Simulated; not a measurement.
KPrS$_{2}$:
```
KPrS2
1.0
    2.09978     1.21231     7.33760
   -2.09978     1.21231     7.33760
    0.00000    -2.42461     7.33760
Pr K S
1 1 2
Direct
  0.50000   0.50000   0.50000
  0.00000   0.00000   0.00000
  0.23597   0.23597   0.23597
  0.76403   0.76403   0.76403
```
Starting moments (μB, in the order of the atoms Pr K S S): 2.1 0.0 0.0 0.0.

Relaxed with r²SCAN. Special points in fractions of this cell's reciprocal vectors: Γ (0.000, 0.000, 0.000); T (0.500, 0.500, 0.500); H2 (0.815, 0.185, 0.500); H0 (0.500, -0.185, 0.185); L (0.500, 0.000, 0.000); S0 (0.342, -0.342, 0.000); S2 (0.658, 0.000, 0.342); F (0.500, 0.000, 0.500).

Task: List the band energies nearest the valence-band maximum at these points for plane-wave PAW r²SCAN.

Result: In eV from the valence-band maximum; about four levels below and three above (degenerate sets whole), none deeper than 8.9 eV; points with the same levels are listed once.

```csv
k,below,above
Γ ↑,-1.10 -1.10 -0.09 0.00,1.44 1.44 2.01 2.01
T ↑,-1.18 -1.18 -0.09 -0.08,1.40 1.40 2.00 2.00
H2 ↑,-1.82 -1.50 -0.19 -0.16,0.99 1.00 1.92 1.93
L ↑,-1.63 -1.45 -0.20 -0.07,1.05 1.12 1.94
S0 ↑,-1.84 -1.51 -0.19 -0.17,0.99 1.00 1.92 1.93
F ↑,-1.41 -1.39 -0.16 -0.07,1.06 1.13 1.95
Γ ↓,-2.33 -2.33 -1.18 -0.97 -0.97,2.57 2.57 2.88
T ↓,-2.27 -2.27 -1.89 -1.07 -1.07,2.57 2.57 2.75
H2 ↓,-2.30 -1.87 -1.80 -1.45,2.47 2.49 2.64 2.64
L ↓,-2.13 -2.12 -2.04 -1.59 -1.32,2.51 2.59 2.64
S0 ↓,-2.33 -1.84 -1.82 -1.46,2.48 2.49 2.64 2.64
F ↓,-2.03 -2.01 -1.34 -1.25,2.19 2.50 2.59
```

Space group R-3m. The workflow started from an entry of the Crystallography Open Database (COD, 302 K). Its standing as an ambient phase is unchecked. The cell was relaxed with r²SCAN under the symmetry of its start; its stability against distortions is not shown here. Magnetic state: ferromagnetic, the only order run, not a proven ground state. The cell computed holds one magnetic atom, so no antiferromagnetic order was within reach. The 4f shell is in the valence, and the state reached may lie above the lowest one. Other orbital occupations within this spin state were not tried. No Hubbard U is applied. Scalar-relativistic: spin–orbit coupling is off unless named, which matters more the heavier the elements.

Potentials: the later of the program's two PAW sets.
